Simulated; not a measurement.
Input file for the program:

Input:
```yaml
crystal:
  lattice:
    - [3.6848451132, 0.0, 0.0]
    - [0.0, 3.6848451132, 0.0]
    - [0.0, 0.0, 3.6848451132]
  atoms:
    - { symbol: Cu, position: [0.0, 0.5, 0.5] }
    - { symbol: Cu, position: [0.5, 0.0, 0.5] }
    - { symbol: Cu, position: [0.5, 0.5, 0.0] }
    - { symbol: Pt, position: [0.0, 0.0, 0.0] }
kpoints:
  mp_grid: { grid: [11, 11, 11] }
hamiltonian:
  xc: r2scan
  pseudopotentials: { kind: paw }
scf:
  occupations: { method: gaussian, width: 0.1 }
relax:
  f_tol: 0.01
  max_steps: 60
  cell: { stress_tol: 0.015 }
output: { eigenvalues: true }
```

Output (shortened):

```
Pseudopotential: Cu, paw, valence charge 19
Pseudopotential: Pt, paw, valence charge 18
Functional definition: r2SCAN
Crystal: 4 atoms, lattice volume = 50.033 Å³
Basis set: ecut = 500 eV, 1309 PW (Γ), exchange–correlation on 108×108×108 points (64 copies of the dense FFT grid, shifted against one another)
Bands: 45, of which v1, the nominal top of the filled ones, is band 38 counted from 1 (37 counted from 0)
Symmetry: 48 space group operations
Space group: Pm-3m (ITA 221), of the structure as read, at distance tolerance 3.7e-5 Å
k-points: 56 of 1331
SCF iter   1: F=—  HF=-32431.198252 eV  |F-HF|=—  |Δ(HF+E_count)|=         —  Δρ=3.72e-2  dr2=3.87e-1  dr2_τ=1.17e-2  ethr=1.77e-3  ⟨swp⟩=5.4  Hψ=8159  notcnv=0  defer=34
preconditioner: auto → Kerker (q_TF=auto, 2.919 Å⁻¹)
SCF iter   2: F=—  HF=-32431.166534 eV  |F-HF|=—  |Δ(HF+E_count)|=   3.17e-2  Δρ=1.54e-2  dr2=8.84e-2  dr2_τ=5.10e-3  ethr=5.17e-4  ⟨swp⟩=2.0  Hψ=4328  notcnv=0  defer=114
SCF iter   3: F=—  HF=-32431.139269 eV  |F-HF|=—  |Δ(HF+E_count)|=   2.73e-2  Δρ=1.07e-2  dr2=3.66e-2  dr2_τ=1.72e-3  ethr=1.18e-4  ⟨swp⟩=2.0  Hψ=3890  notcnv=0  defer=114
SCF iter   4: F=—  HF=-32431.133594 eV  |F-HF|=—  |Δ(HF+E_count)|=   5.68e-3  Δρ=3.84e-3  dr2=5.23e-3  dr2_τ=1.41e-4  ethr=4.88e-5  ⟨swp⟩=1.0  Hψ=2809  notcnv=0  defer=114
SCF iter   5: F=—  HF=-32431.132872 eV  |F-HF|=—  |Δ(HF+E_count)|=   7.22e-4  Δρ=9.30e-4  dr2=3.33e-4  dr2_τ=9.82e-6  ethr=6.98e-6  ⟨swp⟩=2.2  Hψ=3324  notcnv=0  defer=114
SCF iter   6: F=—  HF=-32431.133230 eV  |F-HF|=—  |Δ(HF+E_count)|=   3.59e-4  Δρ=2.54e-4  dr2=2.49e-5  dr2_τ=3.59e-6  ethr=4.44e-7  ⟨swp⟩=2.0  Hψ=3848  notcnv=0  defer=114
SCF iter   7: F=—  HF=-32431.133242 eV  |F-HF|=—  |Δ(HF+E_count)|=   1.19e-5  Δρ=7.89e-5  dr2=5.09e-6  dr2_τ=2.69e-7  ethr=3.33e-8  ⟨swp⟩=2.0  Hψ=3753  notcnv=0  defer=114
SCF iter   8: F=—  HF=-32431.133244 eV  |F-HF|=—  |Δ(HF+E_count)|=   1.49e-6  Δρ=1.63e-5  dr2=1.94e-7  dr2_τ=1.01e-8  ethr=6.78e-9  ⟨swp⟩=2.0  Hψ=3601  notcnv=0  defer=114
SCF iter   9: F=-32431.133244 eV  HF=-32431.133244 eV  |F-HF|=1.82e-8  |Δ(HF+E_count)|=   1.39e-7  Δρ=6.33e-6  dr2=2.64e-8  dr2_τ=4.01e-10  ethr=1.33e-10  ⟨swp⟩=8.3  Hψ=10573  notcnv=0
SCF 1 converged in 9 iterations: F = -32431.133244 eV  dr2 = 2.64e-8
relax step   1: F+E_penalty+E_count = -32431.13324382 eV  Δ(F+E_penalty+E_count) = +0.000e0 eV  max|allowed force component| = 0.0 eV/Å  Δτ_max = 0.0000 Å  P = -0.021 GPa  Ω = 50.033 Å³  (9 SCF iters, dr2 threshold 1.00e-7 eV, accepted)
Crystal: 4 atoms, lattice volume = 50.028 Å³
iter 1 solved again at ethr=6.26e-10 eV; its pass at ethr=3.10e-3 eV (dr2=4.69e-7 eV) is discarded
SCF iter   1: F=—  HF=-32431.133246 eV  |F-HF|=—  |Δ(HF+E_count)|=         —  Δρ=3.53e-5  dr2=4.26e-7  dr2_τ=5.79e-7  ethr=6.26e-10  ⟨swp⟩=2.2  Hψ=8969  notcnv=0
preconditioner: auto → Kerker (q_TF=auto, 2.919 Å⁻¹)
SCF iter   2: F=—  HF=-32431.133247 eV  |F-HF|=—  |Δ(HF+E_count)|=   7.15e-7  Δρ=2.07e-5  dr2=1.11e-7  dr2_τ=8.04e-9  ethr=5.68e-10  ⟨swp⟩=2.1  Hψ=3824  notcnv=0
SCF iter   3: F=—  HF=-32431.133247 eV  |F-HF|=—  |Δ(HF+E_count)|=   2.90e-8  Δρ=7.44e-6  dr2=2.49e-8  dr2_τ=2.95e-9  ethr=1.49e-10  ⟨swp⟩=2.0  Hψ=3650  notcnv=0
SCF iter   4: F=—  HF=-32431.133247 eV  |F-HF|=—  |Δ(HF+E_count)|=   4.58e-9  Δρ=4.06e-6  dr2=8.54e-9  dr2_τ=3.04e-10  ethr=3.33e-11  ⟨swp⟩=1.4  Hψ=2547  notcnv=0
SCF iter   5: F=—  HF=-32431.133247 eV  |F-HF|=—  |Δ(HF+E_count)|=   7.79e-9  Δρ=2.60e-6  dr2=3.31e-9  dr2_τ=2.40e-11  ethr=1.14e-11  ⟨swp⟩=2.0  Hψ=3683  notcnv=0
SCF iter   6: F=-32431.133247 eV  HF=-32431.133247 eV  |F-HF|=1.53e-10  |Δ(HF+E_count)|=   1.94e-9  Δρ=8.36e-7  dr2=5.50e-10  dr2_τ=2.84e-11  ethr=1.43e-12  ⟨swp⟩=3.0  Hψ=8739  notcnv=0
SCF 2 converged in 6 iterations: F = -32431.133247 eV  dr2 = 5.50e-10
relax step   2: F+E_penalty+E_count = -32431.13324685 eV  Δ(F+E_penalty+E_count) = -3.030e-6 eV  max|allowed force component| = 0.0 eV/Å  Δτ_max = 0.0000 Å  P = -0.003 GPa  Ω = 50.028 Å³  energy of the carried Pulay correction = +2.672e-6 eV  (6 SCF iters, …
Crystal: 4 atoms, lattice volume = 50.028 Å³
iter 1 solved again at ethr=1.23e-8 eV; its pass at ethr=3.10e-3 eV (dr2=9.21e-6 eV) is discarded
SCF iter   1: F=—  HF=-32431.133244 eV  |F-HF|=—  |Δ(HF+E_count)|=         —  Δρ=9.90e-7  dr2=7.34e-10  dr2_τ=3.07e-11  ethr=1.23e-8  ⟨swp⟩=3.8  Hψ=15388  notcnv=0
preconditioner: auto → Kerker (q_TF=auto, 2.919 Å⁻¹)
SCF iter   2: F=—  HF=-32431.133247 eV  |F-HF|=—  |Δ(HF+E_count)|=   3.11e-6  Δρ=1.61e-6  dr2=8.21e-10  dr2_τ=1.30e-11  ethr=1.00e-12  ⟨swp⟩=3.0  Hψ=6053  notcnv=0
SCF iter   3: F=—  HF=-32431.133247 eV  |F-HF|=—  |Δ(HF+E_count)|=  2.91e-11  Δρ=3.93e-7  dr2=1.13e-10  dr2_τ=7.87e-12  ethr=1.00e-12  ⟨swp⟩=2.0  Hψ=3406  notcnv=0
SCF iter   4: F=—  HF=-32431.133247 eV  |F-HF|=—  |Δ(HF+E_count)|=  4.37e-11  Δρ=4.75e-7  dr2=1.12e-10  dr2_τ=1.29e-12  ethr=1.00e-12  ⟨swp⟩=1.0  Hψ=2520  notcnv=0
SCF iter   5: F=—  HF=-32431.133247 eV  |F-HF|=—  |Δ(HF+E_count)|=  3.64e-11  Δρ=1.84e-7  dr2=2.21e-11  dr2_τ=1.62e-13  ethr=1.00e-12  ⟨swp⟩=1.0  Hψ=2520  notcnv=0
SCF iter   6: F=—  HF=-32431.133247 eV  |F-HF|=—  |Δ(HF+E_count)|=  7.28e-12  Δρ=7.98e-8  dr2=4.42e-12  dr2_τ=9.10e-14  ethr=1.00e-12  ⟨swp⟩=1.0  Hψ=2520  notcnv=0
SCF iter   7: F=-32431.133247 eV  HF=-32431.133247 eV  |F-HF|=7.28e-12  |Δ(HF+E_count)|=    0.00e0  Δρ=4.02e-8  dr2=6.38e-13  dr2_τ=1.86e-14  ethr=1.00e-12  ⟨swp⟩=4.9  Hψ=9306  notcnv=0
SCF 3 converged in 7 iterations: F = -32431.133247 eV  dr2 = 6.38e-13
relax step   3: F+E_penalty+E_count = -32431.13324685 eV  Δ(F+E_penalty+E_count) = -3.274e-10 eV  max|allowed force component| = 0.0 eV/Å  Δτ_max = 0.0000 Å  P = -0.003 GPa  Ω = 50.028 Å³  stress off target by 2.98e-3 GPa  SCF on the basis re-selected at this …
basis re-selected at this cell: Δ(F+E_penalty+E_count) = -3.274e-10 eV, ΔP =  0.000 GPa vs the last step
the relaxation is at rest under the 48 symmetry operations that the run kept from its start: a minimum is not shown …
SCF converged after 7 iterations
Stability not checked: this state was not tested for a lower state beside it, because too few of the mixer's solves of this state at the end of the SCF gave a …
Free energy (F): -32431.133247 eV
Harris-Foulkes:  -32431.133247 eV  (|F-HF|=7.28e-12)
Internal energy: -32431.123727 eV  (E = F + TS)
E sigma→0 (E₀):  -32431.128487 eV
Entropy (-TS):   -0.009520 eV (-2.380 meV/atom)
Fermi energy:    18.408353 eV
--- Per-component energies (eV) ---
  E_band       = -1255.559944
  E_kinetic    = 1539.240083
  E_local      = -13736.037770  (includes V_loc(G=0)·N_el)
  E_nonlocal   = 1393.636325
  E_hartree    = 5995.516034
  E_xc         = -501.901577
  E_vxc        = -711.874044  (∫ρ·V_xc dr)
  E_paw        = -14519.040466  (= ΣΔE_a)
  E_vpaw       = -1779.943047  (= ΣTr[D̂ρ^β])
  E_aug_tail   = 0.000475  (compensation charges beyond the density's cutoff)
  E_vtau       = 48.386059  (kinetic-family band-sum trace: ∫τ·v_τ [+ j·A + Jᵃ·Aᵃ] dr)
  E_ewald      = -12601.402012
  E_core_change = -1.134818  (= ΣΔE_core)
  E_smearing   = -0.009520  (= −TS)
  E_closure    =  0.000000  (closes the sum)
  Σ components = -32431.133247   (vs F -32431.133247, Δ=0.00e0)
  [band-id]    e_kinetic+e_local+e_nonlocal+2·e_hartree+e_vxc+e_vpaw+e_augmentation_tail+e_vtau = -1255.559853   (vs E_band -1255.559944, Δ=9.17e-5)
--- Forces (eV/Å), atoms counted from 1 ---
  atom   1  Cu     0.00000000     0.00000000     0.00000000
  atom   2  Cu     0.00000000     0.00000000     0.00000000
  atom   3  Cu     0.00000000     0.00000000     0.00000000
  atom   4  Pt     0.00000000     0.00000000     0.00000000
  max |Σ_I F_I| component: 0.0 eV/Å
--- Stress (GPa, compression-positive) ---
       -0.002979       0.000000       0.000000
        0.000000      -0.002979       0.000000
        0.000000       0.000000      -0.002979
  P = ⅓ Tr σ = -0.0030 GPa (-0.030 kbar)
--- Band table (eV; the first three rows and the last of 56) ---
  k-point 0: bands = ["-97.6068", "-97.5963", "-97.5963", "-81.5745", "-53.4637", "-53.4637", "-53.4637", "-53.4214", "-53.4214", "-53.4214", "-53.4040", "-53.4040", "-53.4040", "-35.2133", "-35.2133", "-35.2133", "8.7531", "12.6538", "12.6538", "13.5683", …
  k-point 1: bands = ["-97.6066", "-97.5965", "-97.5963", "-81.5745", "-53.4631", "-53.4631", "-53.4626", "-53.4216", "-53.4216", "-53.4214", "-53.4052", "-53.4045", "-53.4045", "-35.2141", "-35.2133", "-35.2133", "8.8627", "12.7047", "12.7064", "13.6000", …
  k-point 2: bands = ["-97.6060", "-97.5970", "-97.5963", "-81.5745", "-53.4612", "-53.4612", "-53.4592", "-53.4221", "-53.4221", "-53.4215", "-53.4087", "-53.4058", "-53.4058", "-35.2163", "-35.2133", "-35.2133", "9.1859", "12.8327", "12.8484", "13.6917", …
  k-point 55: bands = ["-97.5999", "-97.5997", "-97.5997", "-81.5742", "-53.4867", "-53.4507", "-53.4506", "-53.4506", "-53.4140", "-53.4140", "-53.4014", "-53.4014", "-53.4013", "-35.2205", "-35.2204", "-35.2204", "12.5726", "12.6144", "12.6144", "13.3710", …
--- Relaxed structure (2 steps of the walk, 2 accepted, 1 SCFs on fresh bases) ---
  F+E_penalty+E_count = -32431.13324685 eV   max|allowed force component| = 0.0 eV/Å   (the final SCF, on the basis selected at the relaxed cell)
  cell:  # Å, volume = 50.0284 Å³
    - [3.684729767621042, 0.0, 0.0]
    - [0.0, 3.684729767621042, 0.0]
    - [0.0, 0.0, 3.684729767621042]
  atoms:
    - { symbol: Cu, position: [0.0, 0.49999999999999994, 0.49999999999999994] }
    - { symbol: Cu, position: [0.49999999999999994, 0.0, 0.49999999999999994] }
    - { symbol: Cu, position: [0.49999999999999994, 0.49999999999999994, 0.0] }
    - { symbol: Pt, position: [0.0, 0.0, 0.0] }
```

Cost: around 40 core-seconds (rough) on shared cores.

The first step of the workflow began from a Materials Project structure, measured or hypothetical; the Crystallography Open Database files this formula in space group No. 221, but the cells were not matched. Its standing as an ambient phase is unchecked. The cell was relaxed with r²SCAN under the symmetry of its start; its stability against distortions is not shown here. The run is not spin-polarised. Spin–orbit coupling is left out wherever it is not named.

Potentials: the later of the program's two PAW sets.

The program is a plane-wave DFT code.
